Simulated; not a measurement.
**Metals for microwave surfaces, plasmonics and heat sinking**

A short materials screen. Surface loss at microwave frequencies, Drude damping in the near infrared and electronic heat conduction all follow from the resistivity and the plasma energy of a metal.

The reference row is fcc Al. Frequency 30 GHz, photon energy 1.2 eV, T = 300 K, Lorenz number 2.44×10⁻⁸ WΩ/K². All rows are cubic metals, run without spin polarisation.

### Data

Methods, by column: resistivity, plasma energy, N(E_F): PBEsol, Boltzmann equation with harmonic phonons, 300 K, mean over directions.

Model: R_s = √(πfμ₀ρ) = 6.283 mΩ × √(f ρ); ħγ = ħε₀ω_p²ρ = 0.1345 meV × (ħω_p)² ρ; quality = ω/γ; κ_e = L₀T/ρ = 732/ρ.

| crystal | ρ (μΩ·cm) | ħω_p (eV) | N(E_F) (states/eV/atom) | surface resistance (mΩ) | damping ħγ (meV) | Drude quality | electronic κ (W/(m·K)) |
|---|---|---|---|---|---|---|---|
| YS (rock salt) | 20 | 6.9 | 0.45 | 150 | 128 | 9.4 | 37 |
| InTe (rock salt) | 19 | 6.8 | 0.43 | 150 | 118 | 10 | 39 |
| LaTe (rock salt) | 24 | 4.9 | 0.79 | 170 | 77.5 | 15 | 31 |
| LaS (rock salt) | 14 | 5.8 | 0.58 | 130 | 63.3 | 19 | 52 |
| fcc Al, reference | 2.3 | 12.4 | 0.40 | 52 | 47.6 | 25 | 320 |
| LaSb (rock salt) | 41 | 1.6 | 0.13 | 220 | 14.1 | 85 | 18 |

Whether these are the forms stable at ambient conditions was not checked: YS (rock salt); InTe (rock salt); LaTe (rock salt); LaS (rock salt); LaSb (rock salt). Spin–orbit coupling is left out unless named.

### Worked example

The steps for LaTe (rock salt):

R_s = 6.283 × √(30 × 24) = 170 mΩ; ħγ = 0.1345 × 4.9² × 24 = 77.5 meV; Drude quality: 1200/77.5 = 15; κ_e = 732/24 = 31 W/(m·K).

For fcc Al, step by step:

- R_s = 6.283 × √(30 × 2.3) = 52 mΩ
- ħγ = 0.1345 × 12.4² × 2.3 = 47.6 meV
- Drude quality: 1200/47.6 = 25
- κ_e = 732/2.3 = 320 W/(m·K)

### Result

In order of Drude quality, highest first: LaSb (rock salt) (85 ± 16), fcc Al (25 ± 4.7), LaS (rock salt) (19 ± 3.6) ≈ LaTe (rock salt) (15 ± 2.9), InTe (rock salt) (10 ± 1.9) ≈ YS (rock salt) (9.4 ± 1.8). The ± follows from allowances picked for this note (resistivity 12 %, plasma energy 4 %, 12 % for the model), carried to first order and added in quadrature; ≈ joins neighbours closer than their two ± added in quadrature. At the edge of that rule, so that a last digit could turn the call: fcc Al and LaS (rock salt). 1 of the 5 others clearly beats the reference on this figure, but not as a plasmonic metal: LaSb is a semimetal, and its damping is low because it has few carriers. Its plasma energy of 1.6 eV is unscreened; screening by the bound electrons brings it below the photon energy of 1.2 eV, where LaSb no longer responds as a metal.

Pareto front for high Drude quality and high plasma energy: fcc Al (25, 12.4); LaSb (rock salt) (85, 1.6). The reference is on the front.

The usual expectation is that resistivity rises with N(E_F) (a high density of slow d states gives more final states to scatter into without carrying much current). These rows show no such trend (rank correlation −0.03 over 6 rows); without LaSb (rock salt) it is 0.70.

### Caveats

Only phonon scattering is included, so films lose more. Interband absorption, often the larger optical loss, is outside the Drude quality. Resistivities move by up to 12 % from half the mesh. The rows are a sample of cubic metals; oxides, V to Ni (no spin in these runs) and Tl, Pb, Bi were not drawn. Limits of the draw: cubic metals without O, V to Ni, Tl, Pb or Bi. As a rule kept out of such tables: 4f compounds, open-shell compounds run without a Hubbard term, cells found unstable in the tests at hand, cells close to a higher symmetry, and runs set to a pressure or over 12 % in volume from the crystal's fullest run.
